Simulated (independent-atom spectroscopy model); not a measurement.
Calculated for a thin film: kinematic factor at the mean atomic weight, Rutherford cross section in the laboratory frame with L'Ecuyer screening, area = atoms × cross section. Energy loss, isotope splitting and nuclear resonances are left out, resolution is ideal, and atoms about as light as the ion give no peak. Conditions: 1.5 MeV ⁴He ions, scattering angle 170°.

Q: Which composition gives this spectrum?

| energy (keV) | relative intensity |
| --- | --- |
| 1168 | 16.8 |
| 1306 | 24.0 |
| 1370 | 100.0 |

In this model the signal per atom, relative to the largest, is 0.168 for the peak at 1168, 0.479 for the peak at 1306, 1.00 for the peak at 1370.

A. Lu₂InCu
B. Lu₂In₃Cu₂
C. Lu₂InCu₂
D. Lu₂InCu₄

A: C. Assignments: 1168 Cu, 1306 In, 1370 Lu. Intensity over signal per atom gives Cu 16.8/0.168 ≈ 100, In 24.0/0.479 ≈ 50, Lu 100.0/1.00 ≈ 100, in the ratio 2 : 1 : 2.
